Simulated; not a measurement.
AlRu (CsCl type, space group No. 221) at seven volumes, the unnamed program at the PBEsol level (PAW), scaled uniformly. One row is withheld.

| V (Å³/atom) | P (GPa) |
|---|---|
| 11.995 | 25.40 |
| 12.390 | ? |
| 12.786 | 7.14 |
| 13.181 | 0.00 |
| 13.577 | -6.08 |
| 13.972 | -11.25 |
| 14.368 | -15.65 |

Fit the shown pressures and predict the withheld one.

Third-order Birch–Murnaghan: P = (3/2)B₀(x^(7/2) − x^(5/2))[1 + (3/4)(B′ − 4)(x − 1)] with x = (V₀/V)^(2/3). Least squares on the six rows gives V₀ = 13.181 Å³/atom, B₀ = 219.1 GPa, B′ = 4.37. At V = 12.390, x = 1.0421 and P = 15.53 GPa. The run itself gave 15.53 GPa.

Space group Pm-3m (CsCl type). The PBEsol relaxation kept the symmetry of its start. No spin polarisation was allowed.

Potentials: the earlier of the program's two PAW sets. The files were generated under PBE; for other functionals the program regenerates the frozen cores, and for LDA and PBEsol the local potential too.
